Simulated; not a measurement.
NaMoO2 (R-3m), DFT, PBEsol, PAW with the program's default frozen-core files, scalar-relativistic.

Command: `dft run input.yaml --threads 2 --pin off --max-ram 6144MiB --backend cpu --events-out ev --progress --plain --runs-dir out`

```yaml
crystal:
  lattice:
    - [1.616775398, 0.9334457113, 5.2193168099]
    - [-1.616775398, 0.9334457113, 5.2193168099]
    - [0.0, -1.8668914225, 5.2193168099]
  atoms:
    - { symbol: Na, position: [0.5, 0.5, 0.5] }
    - { symbol: Mo, position: [0.0, 0.0, 0.0], spin: 0.37 }
    - { symbol: O, position: [0.26510395, 0.26510395, 0.26510395] }
    - { symbol: O, position: [0.73489605, 0.73489605, 0.73489605] }
magnetization:
  spin_polarized: true
  initial_magnetization: 0.37
  spin_locking: { lock_magnetization: hard }
kpoints:
  mp_grid: { grid: [9, 9, 9] }
scf:
  occupations: { method: fixed }
  max_iter: 75
  lower_state_search: "off"
hamiltonian:
  xc: pbesol
  pseudopotentials: { kind: paw }
output:
  forces: true
  stress: true
  eigenvalues: true
```

Output:

```
Error: inconsistent input (scf.occupations.method, magnetization.initial_magnetization): a σ = 0 step fill (method: fixed, or a smearing width below the step floor) with lock_magnetization: hard fills the spin channels independently at N_up = (N_el + M)/2 = 17.685 and N_down = (N_el − M)/2 = 17.315 (N_el = 35, M = 0.37) — both must be integers for a σ = 0 step fill; set magnetization.initial_magnetization to an odd integer, or use a smearing method with a finite width, such as fermi_dirac
```

**Question.** What is wrong with this input?

**Answer.** Fixed occupations need whole electron counts in each spin channel, which a fractional held moment doesn't give.

The run behind this (4 atoms in its input) lasted 0.11 s of wall time on 2 threads of Arm Neoverse V1, with a peak memory of 0.082 GiB. The host was shared, and the program was a development build.
